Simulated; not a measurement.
CsPbI3 (cubic perovskite), relaxed and computed with several functionals (plane waves, PAW).

```
functional  a (Å)  gap (eV)  B₀ by P(V) fit (GPa)
----------  -----  --------  --------------------
HSE06       6.364      1.91                  15.9
PBE           ___       ___                   ___
PBEsol      6.238      1.18                  17.3
r²SCAN      6.333      1.70                  16.6
LDA         6.132      0.99                  20.4
```

Some entries are withheld; supply them.


- PBE, a (Å): 6.390
- PBE, gap (eV): 1.48
- PBE, B₀ by P(V) fit (GPa): 14.7

Not the usual ambient phase: CsPbI3, cubic perovskite. All cells were relaxed under the symmetry of their starts (and spin orders); stability against distortions was not tested throughout. Scalar-relativistic: spin–orbit coupling is off unless named, which matters more the heavier the elements.

Potentials: the later of the program's two PAW sets.

The program is a plane-wave DFT code.
